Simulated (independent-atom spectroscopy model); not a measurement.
# Simulated characterisation of Y₂MgSe₄

Density 4.368 g/cm³ (from a DFT-relaxed cell); formula mass 518 g/mol; mass fractions Y 34.3 %, Mg 4.7 %, Se 61.0 %.

**Photoelectron survey.** Simulated without chemical shifts from Dirac-Slater cross sections, dipole angular factors and TPP-2M paths; analyser transmission is flat. The TPP-2M gap parameter is set to 0, which shortens the paths if the solid is an insulator. At this photon energy non-dipole terms are ignored and TPP-2M is extrapolated. Listed are full shells bound by more than 14 eV, with kinetic energy above 150 eV and area above 1 % of the strongest (a doublet is listed only if both partners pass the cuts on binding and kinetic energy, and then whole if its stronger partner passes 1 %); Auger lines and the 2s levels of N, O and F are left out, and shallow levels are bands in real solids.

Conditions: photon energy 2984.3 eV, 60° between source and analyser.

```
binding energy (eV)  assignment  relative intensity
               23.1     Y 4p3/2                 2.2
               24.4     Y 4p1/2                 1.2
               43.8        Y 4s                 1.6
               54.6    Se 3d5/2                 4.0
               55.5    Se 3d3/2                 2.8
              155.8     Y 3d5/2                 5.7
              157.7     Y 3d3/2                 4.0
              160.7    Se 3p3/2                18.9
              166.5    Se 3p1/2                10.0
              229.6       Se 3s                13.5
              298.8     Y 3p3/2                16.3
              310.6     Y 3p1/2                 8.7
              392.0        Y 3s                 9.4
             1303.0       Mg 1s                11.0
             1433.9    Se 2p3/2               100.0
             1474.3    Se 2p1/2                51.9
             1652.0       Se 2s                43.9
             2080.0     Y 2p3/2                57.0
             2156.0     Y 2p1/2                28.4
             2373.0        Y 2s                15.6
```

**X-ray optical constants.** Calculated from Henke scattering factors for independent atoms, n = 1 − δ + iβ; rough below about 100 eV and near edges. The attenuation length counts photoabsorption alone, and no critical angle is given where β exceeds 0.3 δ.

| hν (eV) | δ | β | attenuation length (μm) | critical angle (°) |
| --- | --- | --- | --- | --- |
| 277 | 4.483e-03 | 4.628e-03 | 0.0770 | – |
| 465 | 2.516e-03 | 1.363e-03 | 0.156 | – |
| 562 | 1.848e-03 | 7.813e-04 | 0.225 | – |
| 1253.6 | 3.603e-04 | 5.894e-05 | 1.34 | 1.54 |
| 2293.2 | 1.344e-04 | 4.493e-05 | 0.958 | – |
| 4540 | 3.847e-05 | 4.094e-06 | 5.31 | 0.503 |
| 6403.8 | 1.917e-05 | 1.153e-06 | 13.4 | 0.355 |
| 17479.3 | 2.520e-06 | 1.885e-07 | 29.9 | 0.129 |
| 19900 | 1.990e-06 | 1.176e-07 | 42.2 | 0.114 |

The total electron density is 1.15 per Å³.

**Electron mean free paths.** Computed with TPP-2M (inelastic) and free-atom Dirac partial waves (elastic, transport); the effective attenuation length for overlayers is L = λ(1 − 0.738 ω) with albedo ω = λ/(λ + λ_tr). The TPP-2M gap parameter is set to 0, which shortens the paths if the solid is an insulator. Both formulas are extrapolated above 2 keV.

TPP-2M valence count per formula unit: 32; free-electron plasmon energy 15.0 eV.

```
energy (eV)  inelastic λ (nm)  elastic (nm)  transport (nm)  albedo  attenuation length (nm)
        100             0.540         0.395            1.46   0.269                    0.432
        200             0.759         0.573            1.80   0.297                    0.593
        468              1.32         0.892            3.40   0.280                     1.05
        700              1.77          1.11            5.15   0.256                     1.44
       1360              2.94          1.62            11.6   0.202                     2.50
       2000              4.00          2.04            19.5   0.170                     3.50
       5000              8.48          3.65            73.9   0.103                     7.84
      10000              15.2          5.89             217   0.066                     14.5
```

**Photon attenuation.** Calculated by the mixture rule from the Elam, Ravel and Sieber tables (narrow beam).

| hν (keV) | μ/ρ (cm²/g) | half-value layer (mm) | photo (%) | coherent (%) | incoherent (%) |
| --- | --- | --- | --- | --- | --- |
| 10 | 51.49 | 0.0308 | 96.4 | 3.5 | 0.1 |
| 15.3 | 67.52 | 0.0235 | 98.3 | 1.6 | 0.1 |
| 17.48 | 75.46 | 0.0210 | 98.7 | 1.2 | 0.1 |
| 45 | 5.819 | 0.273 | 94.0 | 3.9 | 2.1 |
| 59.54 | 2.694 | 0.589 | 90.2 | 5.2 | 4.6 |
| 125 | 0.4230 | 3.75 | 63.7 | 9.1 | 27.2 |
| 150 | 0.2948 | 5.38 | 53.0 | 9.3 | 37.7 |
| 200 | 0.1858 | 8.54 | 35.7 | 8.6 | 55.6 |
| 511 | 0.08214 | 19.3 | 5.9 | 3.2 | 91.0 |
| 661.7 | 0.07110 | 22.3 | 3.6 | 2.2 | 94.2 |
